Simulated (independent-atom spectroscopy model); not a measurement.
# Photoelectron survey of CsLiMoO₄

Material: CsLiMoO₄, density 3.369 g/cm³ (from a DFT-relaxed cell). Peak areas are calculated for a homogeneous solid (computed cross sections, dipole angular factors, TPP-2M paths, tabulated binding energies of the elements, no chemical shifts). The TPP-2M gap parameter is set to 0, which shortens the paths if the solid is an insulator. At this photon energy non-dipole terms are ignored and TPP-2M is extrapolated. Listed are full shells bound by more than 14 eV, with kinetic energy above 150 eV and area above 1 % of the strongest (a doublet is listed only if both partners pass the cuts on binding and kinetic energy, and then whole if its stronger partner passes 1 %); Auger lines and the 2s levels of N, O and F are left out, and shallow levels are bands in real solids.

Input settings:

```yaml
task: "xps"
elements: ["Cs", "Li", "Mo", "O"]
counts: [1, 1, 1, 4]
density: 3.369   # g/cm^3
photon_energy: 2984.3   # eV
source_analyser_angle: 60   # deg
valence_electrons: 32
tpp_gap_parameter: 0.0   # eV
```

Conditions: photon energy 2984.3 eV, 60° between source and analyser.

Peaks as binding energy (eV) (assignment, relative intensity): 22.7 (Cs 5s, 2.1), 35.5 (Mo 4p3/2, 7.3), 37.6 (Mo 4p1/2, 3.9), 63.2 (Mo 4s, 4.9), 77.5 (Cs 4d5/2, 17.6), 79.8 (Cs 4d3/2, 12.5), 161.3 (Cs 4p3/2, 24.8), 172.4 (Cs 4p1/2, 13.1), 227.9 (Mo 3d5/2, 20.7), 231.1 (Mo 3d3/2, 14.5), 232.3 (Cs 4s, 12.0), 394.0 (Mo 3p3/2, 46.4), 411.6 (Mo 3p1/2, 24.6), 506.3 (Mo 3s, 24.3), 532.0 (O 1s, 56.6), 726.6 (Cs 3d5/2, 94.1), 740.5 (Cs 3d3/2, 66.3), 1003.0 (Cs 3p3/2, 93.4), 1071.0 (Cs 3p1/2, 47.0), 1211.0 (Cs 3s, 34.7), 2520.0 (Mo 2p3/2, 100.0), 2625.0 (Mo 2p1/2, 44.3).

Question: How do the shares of the listed intensity compare with the atomic fractions?

Answer: Cs: 54.6 % of the intensity, 14.3 % of the atoms; Mo: 38.0 % of the intensity, 14.3 % of the atoms; O: 7.4 % of the intensity, 57.1 % of the atoms. Subshell cross sections and mean free paths differ from peak to peak. No peak is listed for Li (not excited, outside the range or under the cut).
